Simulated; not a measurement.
## A Si vacancy and a C vacancy, 4.75 Å apart on the ideal sites in zincblende SiC, 62 atoms, charge 0

All numbers below come from DFT, PBEsol, PAW, plane waves.

Command:

```sh
dft run in.yaml --threads 4 --pin off --max-ram 42750MiB --runs-dir r --events-out ev --progress --plain --backend cuda --devices 0, --max-vram 37GiB
```

The input less its lattice and atoms:

```yaml
crystal:
  symmetry: { detect: false }
kpoints:
  mp_grid: { grid: [1, 1, 1], shift: [0.25, 0.25, 0.25] }
hamiltonian:
  xc: pbesol
scf:
  occupations: { method: fermi_dirac, width: 0.01 }
relax:
  f_tol: 0.03
  max_steps: 80
  escape_saddle: false
  adjacent_minimum: "off"
output:
  forces: true
  eigenvalues: true
  populations: true
```

Start:

```
Si C
1.0
     8.71371    0.00000    0.00000
     0.00000    8.71371    0.00000
     0.00000    0.00000    8.71371
Si C
31 31
Direct
  0.99290 0.00042 0.00216
  0.99704 0.99955 0.49658
  0.00255 0.49839 0.00163
  0.00188 0.49971 0.50175
  0.50151 0.00045 0.99778
  0.50125 0.00229 0.49631
  0.50353 0.50092 0.99974
  0.24938 0.25371 0.99826
  0.24907 0.24901 0.49665
  0.25121 0.75221 0.00422
  0.24969 0.75042 0.49792
  0.74910 0.25291 0.99690
  0.75043 0.24881 0.50228
  0.75295 0.75040 0.00073
  0.75180 0.75069 0.49977
  0.25360 0.99908 0.24909
  0.25129 0.00299 0.74680
  0.24918 0.49419 0.24591
  0.24821 0.49703 0.75047
  0.74830 0.99893 0.25089
  0.75344 0.99997 0.75295
  0.75137 0.50076 0.25260
  0.74980 0.50158 0.74941
  0.99803 0.25140 0.25121
  0.00050 0.24802 0.74968
  0.00039 0.75629 0.25148
  0.00392 0.74920 0.75164
  0.49936 0.24875 0.24436
  0.49684 0.24767 0.75106
  0.50212 0.75372 0.24826
  0.50039 0.74455 0.75467
  0.12336 0.12770 0.12843
  0.12465 0.62262 0.12523
  0.12684 0.62328 0.62605
  0.62180 0.12436 0.12183
  0.62979 0.12726 0.62410
  0.62479 0.62656 0.12813
  0.62213 0.62542 0.62533
  0.37231 0.37750 0.12922
  0.37334 0.37646 0.63061
  0.37371 0.87340 0.12655
  0.37370 0.87609 0.62761
  0.87505 0.37191 0.12607
  0.87543 0.37544 0.62705
  0.87538 0.87650 0.12289
  0.88033 0.87361 0.62376
  0.37458 0.12581 0.37413
  0.37211 0.12643 0.87695
  0.37675 0.62704 0.37787
  0.37637 0.62786 0.87172
  0.87492 0.12226 0.37675
  0.87614 0.12682 0.87482
  0.87430 0.62561 0.37284
  0.88090 0.62540 0.87487
  0.12240 0.37249 0.37690
  0.12312 0.37713 0.87599
  0.12358 0.87242 0.37432
  0.12573 0.87444 0.87456
  0.63050 0.37629 0.37406
  0.62299 0.37011 0.87366
  0.62433 0.87356 0.37929
  0.62570 0.87179 0.87433
```

Steps:

```
 step  energy less the first (eV)  largest force component (eV/Å)
start                       0.000                           2.642
    1                      -1.857                           1.465
    2                      -2.497                           0.829
    3                      -2.540                           0.022
```

A structure on the way, about -2.50 eV from the start:

```xyz
62
Lattice="8.7137 0.0000 0.0000 0.0000 8.7137 0.0000 0.0000 0.0000 8.7137" Properties=species:S:1:pos:R:3 pbc="T T T"
Si    8.7136    8.7082    0.0165
Si    8.6702    8.6661    4.3442
Si    8.7095    4.3611    0.0065
Si    0.0020    4.3632    4.3589
Si    4.3604    8.6987    0.0086
Si    4.3593    0.0047    4.3586
Si    4.3597    4.3618    8.7020
Si    2.1746    2.1772    0.0107
Si    2.3661    2.3556    4.2627
Si    2.1972    6.5179    0.0042
Si    2.2198    6.4947    4.3773
Si    6.5226    2.1958    0.0009
Si    6.4829    2.2073    4.3655
Si    6.5333    6.5320    8.7074
Si    6.4931    6.5038    4.3576
Si    2.1820    8.7116    2.1815
Si    2.2054    8.6689    6.5926
Si    2.2290    4.3744    2.1847
Si    2.1955    4.3309    6.5115
Si    6.5297    8.7129    2.1840
Si    6.5145    8.7055    6.5363
Si    6.5112    4.3662    2.1893
Si    6.4914    4.3876    6.5214
Si    0.0073    2.1865    2.1828
Si    8.6652    2.2083    6.5785
Si    8.7101    6.5199    2.1903
Si    8.7110    6.5096    6.5376
Si    4.3711    2.1924    2.1583
Si    4.3329    2.1780    6.5248
Si    4.3752    6.5250    2.1940
Si    4.3730    6.5139    6.5307
C     1.0884    1.0880    1.1003
C     1.0891    5.4465    1.0939
C     1.0960    5.4396    5.4519
C     5.4495    1.0721    1.0747
C     5.4424    1.0873    5.4572
C     5.4512    5.4551    1.0814
C     5.5053    5.5511    5.5134
C     3.2719    3.2670    1.0737
C     3.1620    3.1419    5.5499
C     3.2724    7.6294    1.0927
C     3.2520    7.6489    5.4419
C     7.6343    3.2700    1.0909
C     7.6297    3.2582    5.4346
C     7.6276    7.6237    1.1028
C     7.6441    7.6410    5.4633
C     3.2755    1.0833    3.2547
C     3.2618    1.0783    7.6475
C     3.2249    5.5389    3.1815
C     3.2636    5.4378    7.6197
C     7.6398    1.1034    3.2912
C     7.6225    1.0730    7.6282
C     7.6241    5.4437    3.2775
C     7.6339    5.4355    7.6350
C     1.0955    3.2766    3.2653
C     1.0826    3.2579    7.6337
C     1.1033    7.6343    3.2946
C     1.0739    7.6208    7.6289
C     5.5174    3.1693    3.1428
C     5.4384    3.2659    7.6155
C     5.4531    7.6415    3.2705
C     5.4386    7.6361    7.6416
```

End:

```xyz
62
Lattice="8.7137 0.0000 0.0000 0.0000 8.7137 0.0000 0.0000 0.0000 8.7137" Properties=species:S:1:pos:R:3 pbc="T T T"
Si    8.7093    8.7081    0.0172
Si    8.6819    8.6738    4.3598
Si    8.7072    4.3603    0.0058
Si    0.0042    4.3658    4.3576
Si    4.3556    8.6975    0.0048
Si    4.3638    0.0068    4.3569
Si    4.3594    4.3599    8.7055
Si    2.1732    2.1748    0.0033
Si    2.3587    2.3451    4.2438
Si    2.1933    6.5263    0.0111
Si    2.2148    6.5036    4.3751
Si    6.5286    2.1913    0.0024
Si    6.4947    2.1946    4.3660
Si    6.5357    6.5330    8.7085
Si    6.4972    6.5142    4.3615
Si    2.1790    8.7067    2.1772
Si    2.1998    8.6742    6.5894
Si    2.2217    4.3737    2.1753
Si    2.1894    4.3404    6.5227
Si    6.5372    0.0004    2.1814
Si    6.5169    8.7006    6.5399
Si    6.5162    4.3645    2.1852
Si    6.4943    4.3863    6.5247
Si    0.0037    2.1829    2.1793
Si    8.6639    2.2080    6.5840
Si    8.7110    6.5282    2.1902
Si    8.7064    6.5143    6.5398
Si    4.3664    2.1785    2.1462
Si    4.3400    2.1717    6.5349
Si    4.3765    6.5347    2.1885
Si    4.3691    6.5198    6.5325
C     1.0878    1.0870    1.0979
C     1.0859    5.4485    1.0935
C     1.0953    5.4427    5.4536
C     5.4533    1.0670    1.0701
C     5.4434    1.0864    5.4576
C     5.4517    5.4536    1.0831
C     5.5009    5.5503    5.5164
C     3.2680    3.2648    1.0742
C     3.1606    3.1436    5.5595
C     3.2696    7.6307    1.0920
C     3.2519    7.6545    5.4430
C     7.6338    3.2677    1.0897
C     7.6324    3.2594    5.4342
C     7.6297    7.6221    1.1009
C     7.6413    7.6377    5.4635
C     3.2750    1.0780    3.2519
C     3.2579    1.0780    7.6429
C     3.2227    5.5401    3.1858
C     3.2620    5.4460    7.6249
C     7.6485    1.0986    3.2923
C     7.6223    1.0715    7.6281
C     7.6235    5.4471    3.2769
C     7.6307    5.4356    7.6356
C     1.0930    3.2779    3.2614
C     1.0832    3.2618    7.6344
C     1.1033    7.6351    3.2946
C     1.0738    7.6210    7.6315
C     5.5255    3.1536    3.1361
C     5.4437    3.2638    7.6228
C     5.4558    7.6447    3.2700
C     5.4381    7.6333    7.6421
```

The calculation finished and met its thresholds.

Time: 5 s of wall time on one NVIDIA H100 with 4 processor threads, on a host shared with other runs; peak host memory 1.3 GiB.

Problem. How much energy did the relaxation gain, and which atom moved most?

Solution. 2.54 eV in 3 steps, from a start with small random displacements; atom 9 (Si) moved 0.27 Å, the median atom 0.04 Å (drift of the whole cell removed).

The run had no spin, and a state with a moment may lie lower. The one k point has no symmetry partners, which can distort the end along one axis.
